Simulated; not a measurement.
MgO in space group P6_3/mmc (No. 194; Mg on 2c, O on 2d) at seven volumes, DFT-PBEsol with PAW potentials, shape and atoms relaxed at each. One row is withheld.

```json
[
 {"V (Å³/atom)": "10.092", "P (GPa)": "14.85", "gap on the k-mesh (eV)": "3.76"},
 {"V (Å³/atom)": "10.425", "P (GPa)": "?", "gap on the k-mesh (eV)": "?"},
 {"V (Å³/atom)": "10.758", "P (GPa)": "4.21", "gap on the k-mesh (eV)": "3.43"},
 {"V (Å³/atom)": "11.090", "P (GPa)": "0.00", "gap on the k-mesh (eV)": "3.28"},
 {"V (Å³/atom)": "11.423", "P (GPa)": "-3.62", "gap on the k-mesh (eV)": "3.13"},
 {"V (Å³/atom)": "11.756", "P (GPa)": "-6.72", "gap on the k-mesh (eV)": "3.00"},
 {"V (Å³/atom)": "12.088", "P (GPa)": "-9.39", "gap on the k-mesh (eV)": "2.87"}
]
```

Question: Fit the shown pressures and predict the withheld one.

Answer: P = (3/2)B₀(x^(7/2) − x^(5/2))[1 + (3/4)(B′ − 4)(x − 1)] with x = (V₀/V)^(2/3). Least squares on the six rows gives V₀ = 11.090 Å³/atom, B₀ = 130 GPa, B′ = 4.07. At V = 10.425, x = 1.0421 and P = 9.12 GPa. The run itself gave 9.12 GPa.

Question: Do the same for the gap.

Answer: A parabola in y = ln(V/V₀) gives E_g = 3.28 + (-4.9)y + (2)y² eV; at y = -0.0618 that is 3.59 eV. The run gave 3.59 eV.

The workflow started from a Materials Project entry (that database holds measured and hypothetical structures alike); the Crystallography Open Database copy checked does not list it. It is not the phase usual at ambient conditions (space group No. 225). The cell was relaxed with PBEsol under the symmetry of its start; phonons on a q-mesh show no instability.

Potentials: the earlier of the program's two PAW sets. The files were generated under PBE; for other functionals the program regenerates the frozen cores, and for LDA and PBEsol the local potential too.
